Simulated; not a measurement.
ZnCu2GeS4:
```cif
data_Cu2GeS4Zn
_chemical_formula_sum 'Cu2 Zn1 Ge1 S4'
_space_group_name_H-M_alt 'P 1'
_space_group_IT_number 1
_cell_length_a 6.46427
_cell_length_b 6.46427
_cell_length_c 6.46427
_cell_angle_alpha 131.533
_cell_angle_beta 131.533
_cell_angle_gamma 70.968
loop_
_space_group_symop_operation_xyz
  'x, y, z'
loop_
_atom_site_label
_atom_site_type_symbol
_atom_site_fract_x
_atom_site_fract_y
_atom_site_fract_z
_atom_site_occupancy
Cu1 Cu 0.00000 0.00000 0.00000 1
Cu2 Cu 0.75000 0.25000 0.50000 1
Zn1 Zn 0.25000 0.75000 0.50000 1
Ge1 Ge 0.50000 0.50000 0.00000 1
S1 S 0.62704 0.61940 0.49226 1
S2 S 0.12714 0.13479 0.50774 1
S3 S 0.38060 0.87286 0.00764 1
S4 S 0.86521 0.37296 0.99236 1
```

Relaxed with r²SCAN.

Decompose the optical modes at the zone centre into irreducible representations, and say which are infrared and Raman allowed.

Point group -4: Γ_opt = 3A + 6B + 6E. Infrared: B, E. Raman: A, B, E.

Assign frequencies (DFPT, plane-wave PAW r²SCAN; without the LO–TO term).

E 81, B 99, B 106, E 117, E 165, B 189, B 254, E 268, A 297, E 300, A 300, B 339, A 341, E 358, B 367 cm⁻¹.

Subscripts of B labels follow the axes of the standard setting.

Space group I-4. The r²SCAN relaxation kept the symmetry of its start. No spin polarisation was allowed.

Potentials: the later of the program's two PAW sets.
